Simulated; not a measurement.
KCr3O8:
```
CELL_PARAMETERS angstrom
      4.27672     2.71961     0.00000
     -4.27672     2.71961     0.00000
     -0.67925     0.00000     7.62117
ATOMIC_POSITIONS crystal
  K  0.00000 0.00000 0.00000
  Cr 0.00000 0.00000 0.50000
  Cr 0.37346 0.62654 0.70416
  Cr 0.62654 0.37346 0.29584
  O  0.22423 0.77577 0.55444
  O  0.77577 0.22423 0.44556
  O  0.68273 0.31727 0.10248
  O  0.31727 0.68273 0.89752
  O  0.77024 0.73330 0.31938
  O  0.22976 0.26670 0.68062
  O  0.73330 0.77024 0.68062
  O  0.26670 0.22976 0.31938
```
The run is spin-polarised; directions of the spins, atom by atom: 0 ↓ 0 0 0 0 0 0 0 0 0 0.

Relaxed with r²SCAN.

Give the Bader charges and basin volumes of the independent atoms, r²SCAN (plane waves, PAW).



```
atom  Bader charge (e)  Bader volume (Å³)
----  ----------------  -----------------
K1               +0.91               19.9
Cr2              +1.99                7.4
Cr3              +2.20                7.3
O5               -0.90               14.3
O7               -0.80               19.8
O9               -0.97               15.4
```

Summed over all atoms, the basin volumes fall a few per cent short of the cell volume, so some of them are too low.

Space group C2/m. The first step of the workflow began from a Materials Project structure, measured or hypothetical; the Crystallography Open Database files this formula in space group No. 12, but the cells were not matched. Its standing as an ambient phase is unchecked. Symmetry was held in the r²SCAN relaxation; its stability against distortions is not shown here. Magnetic state: ferromagnetic, the spin sitting mainly on Cr2. The two starts tried were this same order with the spins reversed; antiferromagnetic orders, which need a larger cell, were not tried, so it is not a proven ground state. Other orbital occupations within this spin state were not tried. No Hubbard U is applied.

Potentials: the later of the program's two PAW sets.
